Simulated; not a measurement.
# rocksalt-structured AcSb

Method: PBE, scalar-relativistic; no spin polarisation; PAW, 600 eV, Γ-centred 10×10×10 mesh, 0.05 eV Gaussian smearing. The datasets are the program's generated set soft_2.

Space group Fm-3m (No. 225). a = 6.793 Å, b = 6.793 Å, c = 6.793 Å, α = 90.00°, β = 90.00°, γ = 90.00°
```
atom  site  symmetry       x       y       z
  Ac    4b      m-3m  0.5000  0.0000  0.0000
  Sb    4a      m-3m  0.0000  0.0000  0.0000
```

The cell came from substitution into a structure type; whether the compound takes it is for experiment to say.

The cell above was scaled in volume, its shape and atoms being fixed by the lattice's symmetry. Energies are counted from the cell above.

Cell and atoms are those of this level's equilibrium.

```tsv
V (Å³/atom)	ΔE (meV/atom)	P (GPa)
37.02	?	?
37.61	9.8	2.1
38.40	2.3	1.0
39.18	0.0	0.0
39.96	2.4	-0.9
40.75	9.1	-1.8
41.92	26.2	-2.9
43.10	50.7	-3.8
```

**Question.** Fill in the withheld row.

**Answer.** ΔE (meV/atom): 19.1, P (GPa): 3.0.

**Question.** What do the points give for the equilibrium volume, the bulk modulus and its pressure derivative (third-order Birch–Murnaghan)?

**Answer.** V0 = 39.16 Å³/atom, B0 = 48 GPa, B0′ = 4.0.

B0·V0 = 48.2 GPa × 39.16 Å³ = 11.77 eV/atom sets the scale: near the minimum ΔE ≈ ½ B0 V0 x², with x = V/V0 − 1, and a pressure of 0.5 GPa squeezes the volume by about 1 %. At the ends of the curve: x = −5.4 % predicts 17.4 meV/atom and the run gives 19.1; x = +10.1 % predicts 59.6 meV/atom and the run gives 50.7. Compression costs more and expansion less than the parabola says, since the crystal stiffens as it shrinks; B0′ measures that.

Scalar-relativistic only: spin–orbit splittings of the heavy atoms' levels are missing. The run is a metal.

Timing: 8 of the runs behind this (PBE single point; inputs of 2 atoms) took 18 to 70 s of wall time each (median 19 s), on 2 threads (processor not recorded). Launch command: `dft run input.yaml --threads 2 --pin off --max-ram 2662MiB --backend cpu --events-out ev --progress --plain --runs-dir out`. The program was a development build.
